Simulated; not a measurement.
# Be2Ru: computed property card

Be₂Ru:
Space group Fd-3m, origin choice 1 (No. 227); a = b = c = 6.0741 Å, α = β = γ = 90.00°

| atom | site | symmetry | x | y | z |
|---|---|---|---|---|---|
| Be | 16c | .-3m | 0.1250 | 0.1250 | 0.1250 |
| Ru | 8b | -43m | 0.5000 | 0.5000 | 0.5000 |
(The calculation used a cell of 6 atoms; values per cell refer to that cell.)

Space group Fd-3m (No. 227), cubic Laves (MgCu2 type); conventional cell a = 6.074 Å, b = 6.074 Å, c = 6.074 Å, α = 90.00°, β = 90.00°, γ = 90.00°.

Method: PBEsol (plane waves, PAW). The cell and atoms are relaxed at this level. Other levels are named where they apply.

Cell and energy:

Volume per atom: 9.34 Å³
Density: 7.06 g/cm³
Formation energy from the elements (no fitted shifts): -0.33 eV/atom

Electronic structure:

* **Electronic character**: metallic (no gap)
* **Density of states at the Fermi level**: 0.62 states/eV per atom (mean over ±0.08 eV)
* **Gap with spin–orbit coupling**: none (metallic)

Mechanics:

- Bulk modulus (Birch–Murnaghan fit) = 220 GPa
- Pressure derivative B′ = 4.2
- Elastic constants (relaxed ions, GPa) = C11 = 407, C12 = 127, C44 = 143
- Mechanical stability = stable (all eigenvalues of C positive)
- Hill bulk and shear moduli = 221 and 142 GPa
- Young's modulus = 350 GPa
- Poisson's ratio = 0.24
- Debye temperature from the elastic constants = 702 K

Phonons:

- Highest zone-centre frequency = 24.01 THz
- Zone-centre stability = no imaginary mode at Γ

The cell is a constructed one: a structure type filled with these elements; neither database checked (COD, Materials Project) lists it. Whether it is the stable phase at ambient conditions was not checked. Symmetry was held in the PBEsol relaxation. The run is not spin-polarised. As this level gives no gap, shear constants depend on the k-mesh and smearing (Fermi–Dirac, 0.1 eV here). As this level gives no gap, phonon frequencies hold no LO–TO term and depend on the k-mesh and smearing (Fermi–Dirac, 0.1 eV here). The references are the lowest solids computed at this level, not always the standard phases. Scalar-relativistic: spin–orbit coupling is off unless named, which matters more the heavier the elements.

Potentials: the earlier of the program's two PAW sets. The files were generated under PBE; for other functionals the program regenerates the frozen cores, and for LDA and PBEsol the local potential too.
